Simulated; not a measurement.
PtSe₂:
```
PtSe2
1.0
    5.73743     0.00000     0.00000
    0.00000     5.90471     0.00000
    0.00000     0.00000    29.00000
Pt Se
2 4
Direct
  0.00000   0.00000   0.50000
  0.50000   0.50000   0.50000
  0.11265   0.37809   0.47416
  0.88735   0.62191   0.52584
  0.38735   0.87809   0.47416
  0.61265   0.12191   0.52584
```
The layer is periodic in x and y and isolated along z.

Relaxed with PBE. Independent particles, no excitons; A = (ω/c) L ε₂ for a thin sheet at normal incidence, 0.1 eV broadening, 6 × 6 × 1 k-mesh. The mesh is coarse for this broadening, so single peaks and dips may shift on a denser one.

Task: Tabulate the absorbance from PBE in a plane-wave PAW code.

Result: 

```
E (eV)  A xx (%)  A yy (%)
------  --------  --------
0.2          0.0       0.0
0.4          0.0       0.0
0.6          0.0       0.0
0.8          0.0       0.0
1.0          0.0       0.0
1.2          0.0       0.0
1.4          0.0       0.0
1.6          0.0       0.2
1.8          1.0       2.4
2.0          4.7       2.3
2.2          7.7       6.1
2.4         13.2      12.2
2.6         10.9      15.4
2.8         11.6      16.8
3.0         20.5      12.0
3.2         16.4      10.0
3.4         13.4      10.8
3.6          9.6      16.9
3.8          8.5      16.2
4.0          8.6      13.6
4.2          7.6       7.8
4.4          8.3       6.5
4.6          6.4      12.1
4.8          6.6      11.0
5.0          8.4      12.0
5.2          9.7       7.9
5.4         11.2       9.1
5.6         11.0      11.6
5.8         13.8      14.4
6.0         11.9      12.6
6.2          9.1       9.9
6.4          8.6      11.5
6.6         10.2       8.9
6.8          9.2      10.8
7.0          7.3       9.7
7.2          7.1       8.4
7.4          6.8       8.0
7.6          5.2       6.3
7.8          5.6       6.4
8.0          6.3       5.5
```

Space group P2_1/c (puckered pentagonal (PdSe2)-type), not the octahedral 1T form in which PtSe₂ layers are usually found. The layer was typed in or built on a layer type; whether it exists free-standing was not checked. Symmetry was held in the PBE relaxation; whether a distortion lowers the energy is not shown. The run is not spin-polarised. Scalar-relativistic: spin–orbit coupling is off unless named, which matters more the heavier the elements.

Potentials: the later of the program's two PAW sets.
